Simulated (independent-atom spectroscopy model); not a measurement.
Simulated ion backscattering from a thin film (Rutherford cross sections with L'Ecuyer screening, mean atomic weights, no energy loss or resonances); ideal resolution, and atoms about as light as the ion give no peak. Conditions: 2 MeV ⁴He ions, scattering angle 150°.

Question: Which composition gives this spectrum?

```
energy (keV)  relative intensity
        1170                11.4
        1581                25.0
        1798               100.0
```

In this model the signal per atom, relative to the largest, is 0.0568 for the peak at 1170, 0.250 for the peak at 1581, 1.00 for the peak at 1798.

A. CeSi₂Cu
B. CeSi₂Cu₂
C. CeSiCu
D. Ce₂Si₃Cu

Answer: A. Assignments: 1170 Si, 1581 Cu, 1798 Ce. Intensity over signal per atom gives Si 11.4/0.0568 ≈ 200, Cu 25.0/0.250 ≈ 100, Ce 100.0/1.00 ≈ 100, in the ratio 2 : 1 : 1.
